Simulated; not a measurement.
ZnO:
```
CELL_PARAMETERS angstrom
      3.23692     0.00000     0.00000
     -1.61846     2.80326     0.00000
      0.00000     0.00000    15.78361
ATOMIC_POSITIONS crystal
  Zn 0.00000 0.00000 0.99991
  Zn 0.00000 0.00000 0.49991
  Zn 0.66667 0.33333 0.83356
  Zn 0.33333 0.66667 0.33356
  Zn 0.66667 0.33333 0.16667
  Zn 0.33333 0.66667 0.66667
  O  0.00000 0.00000 0.87462
  O  0.00000 0.00000 0.37462
  O  0.66667 0.33333 0.70791
  O  0.33333 0.66667 0.20791
  O  0.66667 0.33333 0.04103
  O  0.33333 0.66667 0.54103
```

Relaxed with HSE06. Special points in fractions of this cell's reciprocal vectors: Γ (0.000, 0.000, 0.000); M (0.500, 0.000, 0.000); K (0.333, 0.333, 0.000); A (0.000, 0.000, 0.500); L (0.500, 0.000, 0.500); H (0.333, 0.333, 0.500).

List the band energies nearest the valence-band maximum at these points for DFT-HSE06 with PAW potentials.

In eV from the valence-band maximum; about four levels below and three above (degenerate sets whole), none deeper than 8.9 eV; points with the same levels are listed once.

```
k                        below                above
-  ---------------------------  -------------------
Γ  -0.20 -0.20 -0.02 0.00 0.00       2.42 3.94 4.04
M      -1.22 -1.20 -0.98 -0.85       7.15 7.45 7.52
K      -1.74 -1.47 -1.44 -1.44       9.18 9.18 9.18
A      -0.06 -0.06 -0.06 -0.06  2.94 2.94 5.14 5.14
L      -1.09 -1.09 -0.95 -0.95  7.18 7.18 7.82 7.82
H      -1.59 -1.59 -1.49 -1.49  9.19 9.19 9.21 9.21
```

Space group P6_3mc. A made-up cell: these elements were put on the sites of a structure type. Its sites differ from those of the usual phase in this space group: another stacking or structure type. Symmetry was held in the HSE06 relaxation; its stability against distortions is not shown here. The hybrid was solved on a coarse mesh, the path and, where they were found, the r²SCAN edge points; its band edges are the extreme levels among these.

Potentials: the later of the program's two PAW sets.
